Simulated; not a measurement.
Si:
```
Si
1.0
   -3.33000     3.33000     3.33000
    3.33000    -3.33000     3.33000
    3.33000     3.33000    -3.33000
Si
8
Direct
  0.20267   0.20267   0.20267
  0.50000   0.00000   0.29733
  0.29733   0.50000   0.00000
  0.00000   0.29733   0.50000
  0.79733   0.79733   0.79733
  0.50000   0.00000   0.70267
  0.70267   0.50000   0.00000
  0.00000   0.70267   0.50000
```

This is the PBE-relaxed structure.

Task: All from DFT-PBE with PAW potentials, unless another level is named. Predict the electronic character.

Result: metallic (no gap).

Task: Next, the density of states at the Fermi level?

Result: 0.06 states/eV per atom (mean over ±0.08 eV).

Space group Ia-3. The workflow started from an entry of the Crystallography Open Database (COD), which files this formula under 3 space groups. It is not the phase usual at ambient conditions (space group No. 227). The cell was relaxed with PBE under the symmetry of its start; its stability against distortions is not shown here.

Potentials: the later of the program's two PAW sets.
